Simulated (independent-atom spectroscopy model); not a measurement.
# Electron backscattering and penetration of ReH₈N₂Cl₆

Material: ReH₈N₂Cl₆, density 2.875 g/cm³ (from a DFT-relaxed cell). Monte Carlo simulation with 6000 electron tracks, free-atom Dirac elastic cross sections and the Joy-Luo stopping power; no straggling, secondaries or channelling.

Beam tilt 45° from the normal.

| beam (keV) | backscatter coefficient | mean exit energy / beam energy | depth holding 99 % of tracks (nm) | median deposition depth (nm) | radius holding 90 % of exits (nm) |
| --- | --- | --- | --- | --- | --- |
| 7 | 0.40 | 0.72 | 530 | 150 | 320 |
| 10 | 0.39 | 0.73 | 980 | 270 | 560 |
| 50 | 0.42 | 0.75 | 14000 | 3900 | 8200 |

Run: 1.4 s of CPU time on 1 thread of Intel(R) Xeon(R) Processor @ 2.60GHz (shared host), peak memory 0.87 GiB.
